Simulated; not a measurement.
Input:

Input:
```yaml
crystal:
  lattice:
    - [3.1588851463, 0.0, 0.0]
    - [-1.5794425732, 2.7356747843, 0.0]
    - [0.0, 0.0, 35.0]
  periodic: [true, true, false]
  atoms:
    - { symbol: F, position: [0.3333333333, 0.6666666667, 0.4344902616] }
    - { symbol: Ti, position: [0.6666666667, 0.3333333333, 0.4696325132] }
    - { symbol: N, position: [0.0, 0.0, 0.5] }
    - { symbol: Ti, position: [0.3333333333, 0.6666666667, 0.5303674868] }
    - { symbol: F, position: [0.6666666667, 0.3333333333, 0.5655097384] }
kpoints:
  mp_grid: { grid: [24, 24, 1] }
hamiltonian:
  xc: r2scan
  dispersion: d4
  pseudopotentials: { kind: paw }
scf:
  occupations: { method: gaussian, width: 0.05 }
relax:
  f_tol: 0.005
  max_steps: 150
output:
  eigenvalues: true
  stress: true
  write_potential: true
  volumetric_format: []
```

Output (shortened):

```
WARN output.stress: scf.convergence.dr2_threshold = 2.5e-8 eV (the default of a walk held to its f_tol) is looser than the 5e-10 eV advised for a printed …
Pseudopotential: F, paw, valence charge 7
Pseudopotential: Ti, paw, valence charge 12
Pseudopotential: N, paw, valence charge 5
Functional definition: r2SCAN
Crystal: 5 atoms, lattice volume = 302.459 Å³
Basis set: ecut = 500 eV, 7651 PW (Γ), exchange–correlation on 96×96×1024 points (64 copies of the dense FFT grid, shifted against one another)
Bands: 27, of which v1, the nominal top of the filled ones, is band 22 counted from 1 (21 counted from 0)
Symmetry: 12 space group operations
Space group: P-3m1 (ITA 164), of the structure as read, at distance tolerance 6.7e-5 Å
k-points: 61 of 576
SCF iter   1: F=—  HF=-7020.767130 eV  |F-HF|=—  |Δ(HF+E_count)|=         —  Δρ=8.88e-3  dr2=2.43e-1  dr2_τ=2.27e-1  ethr=1.77e-3  ⟨swp⟩=12.1  Hψ=10929  notcnv=0
preconditioner: auto → LDOS
SCF iter   2: F=—  HF=-7020.900501 eV  |F-HF|=—  |Δ(HF+E_count)|=   1.33e-1  Δρ=6.58e-3  dr2=1.04e-1  dr2_τ=1.74e-2  ethr=5.66e-4  ⟨swp⟩=4.2  Hψ=4729  notcnv=0  defer=60
SCF iter   3: F=—  HF=-7020.878659 eV  |F-HF|=—  |Δ(HF+E_count)|=   2.18e-2  Δρ=1.29e-3  dr2=5.52e-3  dr2_τ=5.02e-4  ethr=2.43e-4  ⟨swp⟩=3.6  Hψ=3482  notcnv=0  defer=60
SCF iter   4: F=—  HF=-7020.878316 eV  |F-HF|=—  |Δ(HF+E_count)|=   3.44e-4  Δρ=3.06e-4  dr2=1.52e-4  dr2_τ=6.08e-5  ethr=1.28e-5  ⟨swp⟩=2.9  Hψ=3568  notcnv=0  defer=60
SCF iter   5: F=—  HF=-7020.878342 eV  |F-HF|=—  |Δ(HF+E_count)|=   2.60e-5  Δρ=7.51e-5  dr2=1.14e-5  dr2_τ=2.02e-6  ethr=3.53e-7  ⟨swp⟩=3.7  Hψ=3830  notcnv=0  defer=60
SCF iter   6: F=—  HF=-7020.878348 eV  |F-HF|=—  |Δ(HF+E_count)|=   6.33e-6  Δρ=3.07e-5  dr2=1.64e-6  dr2_τ=2.44e-7  ethr=2.64e-8  ⟨swp⟩=3.4  Hψ=3568  notcnv=0  defer=60
SCF iter   7: F=-7020.878351 eV  HF=-7020.878351 eV  |F-HF|=3.80e-7  |Δ(HF+E_count)|=   2.80e-6  Δρ=1.22e-5  dr2=2.71e-7  dr2_τ=2.24e-8  ethr=1.45e-9  ⟨swp⟩=26.2  Hψ=19756  notcnv=0
SCF 1 converged in 7 iterations: F = -7020.878351 eV  dr2 = 2.71e-7
relax step   1: F+E_penalty+E_count = -7020.87835123 eV  Δ(F+E_penalty+E_count) = +0.000e0 eV  max|allowed force component| = 4.592e-1 eV/Å  Δτ_max = 0.0000 Å  (7 SCF iters, dr2 threshold 6.25e-7 eV, accepted)
Crystal: 5 atoms, lattice volume = 302.459 Å³
iter 1 solved again at ethr=1.41e-4 eV; its pass at ethr=3.10e-3 eV (dr2=6.05e-2 eV) is discarded
SCF iter   1: F=—  HF=-7020.643849 eV  |F-HF|=—  |Δ(HF+E_count)|=         —  Δρ=4.95e-3  dr2=6.24e-2  dr2_τ=1.17e0  ethr=1.41e-4  ⟨swp⟩=3.3  Hψ=7537  notcnv=0  defer=60
preconditioner: auto → LDOS
SCF iter   2: F=—  HF=-7020.928806 eV  |F-HF|=—  |Δ(HF+E_count)|=   2.85e-1  Δρ=3.53e-3  dr2=3.40e-2  dr2_τ=2.49e-3  ethr=1.41e-4  ⟨swp⟩=3.7  Hψ=4209  notcnv=0  defer=60
SCF iter   3: F=—  HF=-7020.918703 eV  |F-HF|=—  |Δ(HF+E_count)|=   1.01e-2  Δρ=7.47e-4  dr2=1.05e-3  dr2_τ=1.89e-4  ethr=7.91e-5  ⟨swp⟩=2.7  Hψ=3635  notcnv=0  defer=60
SCF iter   4: F=—  HF=-7020.918636 eV  |F-HF|=—  |Δ(HF+E_count)|=   6.71e-5  Δρ=2.28e-4  dr2=9.19e-5  dr2_τ=1.80e-5  ethr=2.43e-6  ⟨swp⟩=3.3  Hψ=3587  notcnv=0  defer=60
SCF iter   5: F=—  HF=-7020.918687 eV  |F-HF|=—  |Δ(HF+E_count)|=   5.05e-5  Δρ=1.02e-4  dr2=2.80e-5  dr2_τ=3.97e-6  ethr=3.07e-8  ⟨swp⟩=29.2  Hψ=24217  notcnv=0
SCF iter   6: F=-7020.918684 eV  HF=-7020.918684 eV  |F-HF|=4.40e-7  |Δ(HF+E_count)|=   2.69e-6  Δρ=2.92e-5  dr2=1.58e-6  dr2_τ=1.47e-7  ethr=3.07e-8  ⟨swp⟩=18.8  Hψ=19712  notcnv=0
SCF 2 converged in 6 iterations: F = -7020.918684 eV  dr2 = 1.58e-6
relax step   2: F+E_penalty+E_count = -7020.91868446 eV  Δ(F+E_penalty+E_count) = -4.033e-2 eV  max|allowed force component| = 2.231e-1 eV/Å  Δτ_max = 0.0862 Å  (6 SCF iters, dr2 threshold 1.32e-5 eV, accepted)
Crystal: 5 atoms, lattice volume = 302.459 Å³
SCF iter   1: F=—  HF=-7020.909904 eV  |F-HF|=—  |Δ(HF+E_count)|=         —  Δρ=9.01e-4  dr2=1.69e-3  dr2_τ=4.84e-2  ethr=5.96e-5  ⟨swp⟩=2.2  Hψ=3952  notcnv=0  defer=60
preconditioner: auto → LDOS
SCF iter   2: F=—  HF=-7020.922299 eV  |F-HF|=—  |Δ(HF+E_count)|=   1.24e-2  Δρ=3.70e-4  dr2=4.81e-4  dr2_τ=6.84e-5  ethr=3.93e-6  ⟨swp⟩=3.7  Hψ=4598  notcnv=0  defer=60
SCF iter   3: F=—  HF=-7020.922260 eV  |F-HF|=—  |Δ(HF+E_count)|=   3.95e-5  Δρ=1.58e-4  dr2=7.62e-5  dr2_τ=1.12e-5  ethr=1.12e-6  ⟨swp⟩=2.9  Hψ=2840  notcnv=0  defer=60
SCF iter   4: F=-7020.922248 eV  HF=-7020.922248 eV  |F-HF|=1.43e-8  |Δ(HF+E_count)|=   1.17e-5  Δρ=2.55e-5  dr2=1.19e-6  dr2_τ=2.28e-7  ethr=7.24e-9  ⟨swp⟩=23.8  Hψ=21953  notcnv=0
SCF 3 converged in 4 iterations: F = -7020.922248 eV  dr2 = 1.19e-6
relax step   3: F+E_penalty+E_count = -7020.92224785 eV  Δ(F+E_penalty+E_count) = -3.563e-3 eV  max|allowed force component| = 1.696e-2 eV/Å  Δτ_max = 0.0162 Å  (4 SCF iters, dr2 threshold 3.11e-6 eV, accepted)
Crystal: 5 atoms, lattice volume = 302.459 Å³
SCF iter   1: F=—  HF=-7020.922245 eV  |F-HF|=—  |Δ(HF+E_count)|=         —  Δρ=3.60e-5  dr2=5.03e-6  dr2_τ=3.95e-5  ethr=3.11e-8  ⟨swp⟩=3.0  Hψ=4341  notcnv=0
preconditioner: auto → LDOS
SCF iter   2: F=—  HF=-7020.922259 eV  |F-HF|=—  |Δ(HF+E_count)|=   1.45e-5  Δρ=2.33e-5  dr2=1.18e-6  dr2_τ=1.63e-7  ethr=1.17e-8  ⟨swp⟩=3.2  Hψ=4252  notcnv=0
SCF iter   3: F=—  HF=-7020.922259 eV  |F-HF|=—  |Δ(HF+E_count)|=   1.23e-7  Δρ=8.54e-6  dr2=1.65e-7  dr2_τ=2.09e-8  ethr=2.75e-9  ⟨swp⟩=3.4  Hψ=3435  notcnv=0
SCF iter   4: F=-7020.922259 eV  HF=-7020.922259 eV  |F-HF|=9.48e-9  |Δ(HF+E_count)|=   7.40e-9  Δρ=1.71e-6  dr2=3.94e-9  dr2_τ=1.13e-9  ethr=5.81e-11  ⟨swp⟩=15.9  Hψ=17345  notcnv=0
SCF 4 converged in 4 iterations: F = -7020.922259 eV  dr2 = 3.94e-9
relax step   4: F+E_penalty+E_count = -7020.92225918 eV  Δ(F+E_penalty+E_count) = -1.133e-5 eV  max|allowed force component| = 2.619e-3 eV/Å  Δτ_max = 0.0004 Å  (4 SCF iters, accepted)
Crystal: 5 atoms, lattice volume = 302.459 Å³
iter 1 solved again at ethr=9.18e-12 eV; its pass at ethr=3.10e-3 eV (dr2=3.95e-9 eV) is discarded
SCF iter   1: F=—  HF=-7020.922259 eV  |F-HF|=—  |Δ(HF+E_count)|=         —  Δρ=1.71e-6  dr2=3.94e-9  dr2_τ=1.13e-9  ethr=9.18e-12  ⟨swp⟩=1.0  Hψ=9820  notcnv=0
preconditioner: auto → LDOS
SCF iter   2: F=-7020.922259 eV  HF=-7020.922259 eV  |F-HF|=3.57e-9  |Δ(HF+E_count)|=   6.93e-9  Δρ=1.05e-6  dr2=2.01e-9  dr2_τ=2.23e-10  ethr=9.16e-12  ⟨swp⟩=14.2  Hψ=14454  notcnv=0
SCF 5 converged in 2 iterations: F = -7020.922259 eV  dr2 = 2.01e-9
WARN: The output density's exchange-correlation potential varies sharply where the density is thin …
the relaxation is at rest under the 12 symmetry operations that the run kept from its start: a minimum is not shown …
SCF converged after 2 iterations
Stability not checked: this state was not tested for a lower state beside it, because too few of the mixer's solves of this state at the end of the SCF gave a …
Free energy (F): -7020.922259 eV
Harris-Foulkes:  -7020.922259 eV  (|F-HF|=3.57e-9)
Internal energy: -7020.920176 eV  (E = F + TS)
E sigma→0 (E₀):  -7020.921217 eV
Entropy (-TS):   -0.002084 eV (-0.417 meV/atom)
Fermi energy:    -4.369923 eV
--- Per-component energies (eV) ---
  E_band       = -1123.467201
  E_kinetic    = 1095.311933
  E_local      = -137839.065622  (includes V_loc(G=0)·N_el)
  E_nonlocal   = 205.049138
  E_hartree    = 68239.199348
  E_xc         = -406.062909
  E_vxc        = -585.743005  (∫ρ·V_xc dr)
  E_paw        = -2648.082781  (= ΣΔE_a)
  E_vpaw       = -518.038057  (= ΣTr[D̂ρ^β])
  E_aug_tail   = 0.002280  (compensation charges beyond the density's cutoff)
  E_vtau       = 40.613009  (kinetic-family band-sum trace: ∫τ·v_τ [+ j·A + Jᵃ·Aᵃ] dr)
  E_ewald      = 64333.574715
  E_disp       = -0.247016  (pairwise vdW)
  E_core_change = -0.599262  (= ΣΔE_core)
  E_smearing   = -0.002084  (= −TS)
  E_closure    =  0.000000  (closes the sum)
  Σ components = -7020.922259   (vs F -7020.922259, Δ=0.00e0)
  [band-id]    e_kinetic+e_local+e_nonlocal+2·e_hartree+e_vxc+e_vpaw+e_augmentation_tail+e_vtau = -1123.471629   (vs E_band -1123.467201, Δ=-4.43e-3)
--- Forces (eV/Å), atoms counted from 1 ---
  atom   1  F      0.00000000     0.00000000     0.00120078
  atom   2  Ti     0.00000000     0.00000000    -0.00257952
  atom   3  N      0.00000000     0.00000000     0.00000000
  atom   4  Ti     0.00000000     0.00000000     0.00257952
  atom   5  F      0.00000000     0.00000000    -0.00120078
  max |Σ_I F_I| component: 3.70e-17 eV/Å
--- 2D stress c σ (N/m, compression-positive) ---
       -8.823205       0.000000       0.000000
        0.000000      -8.823205       0.000000
        0.000000       0.000000       0.000000
  P = ½ c Tr σ = -8.8232 N/m
--- Band table (eV; the first three rows and the last of 61) ---
  k-point 0: bands = ["-64.7103", "-64.5830", "-40.2702", "-39.7774", "-39.7774", "-39.7520", "-39.6719", "-39.6719", "-31.3208", "-31.2827", "-21.5033", "-12.8051", "-11.8982", "-11.8982", "-11.6609", "-11.5205", "-11.5205", "-9.5113", "-9.4387", "-9.4387", …
  k-point 1: bands = ["-64.7092", "-64.5828", "-40.2677", "-39.7998", "-39.7799", "-39.7362", "-39.6770", "-39.6716", "-31.3173", "-31.2805", "-21.4956", "-12.7847", "-11.9511", "-11.8918", "-11.6128", "-11.5497", "-11.5224", "-9.5029", "-9.4809", "-9.4529", …
  k-point 2: bands = ["-64.7060", "-64.5825", "-40.2606", "-39.8373", "-39.7872", "-39.7193", "-39.6908", "-39.6712", "-31.3075", "-31.2739", "-21.4730", "-12.7251", "-12.0450", "-11.8738", "-11.6325", "-11.5362", "-11.5280", "-9.6029", "-9.4925", "-9.4749", …
  k-point 60: bands = ["-64.6062", "-64.6062", "-40.1323", "-40.1323", "-40.1092", "-39.8006", "-39.7454", "-39.7454", "-31.1393", "-31.1393", "-20.9373", "-12.3828", "-12.3482", "-12.1378", "-12.1378", "-11.6719", "-11.6719", "-10.3799", "-10.3799", …
--- Relaxed structure (4 steps of the walk, 4 accepted, 0 SCFs on fresh bases) ---
  F+E_penalty+E_count = -7020.92225918 eV   max|allowed force component| = 2.619e-3 eV/Å
  cell:  # Å, volume = 302.4589 Å³
    - [3.1588851462808765, 2.886760686610187e-11, 0.0]
    - [-1.579442573165438, 2.7356747843021276, 0.0]
    - [0.0, 0.0, 35.0]
  atoms:
    - { symbol: F, position: [0.3333333333333333, 0.6666666666666665, 0.4365042138613535] }
    - { symbol: Ti, position: [0.6666666666666667, 0.33333333333333326, 0.47054482730979386] }
    - { symbol: N, position: [0.0, 0.0, 0.5] }
    - { symbol: Ti, position: [0.3333333333333333, 0.6666666666666665, 0.5294551726902063] }
    - { symbol: F, position: [0.6666666666666667, 0.33333333333333326, 0.5634957861386466] }
```

Cost: very roughly 5 core-minutes on shared cores.

This run is a variant of the relaxed cell: strain +4 % along x, +4 % along y, atoms relaxed.

The layer was typed in or built on a layer type; whether it exists free-standing was not checked. The strained cell keeps its size and symmetry. The run was not spin-polarised: magnetic states, which the partly filled Ti d bands may favour, were not tried.

Potentials: the later of the program's two PAW sets.

The program is a plane-wave DFT code.
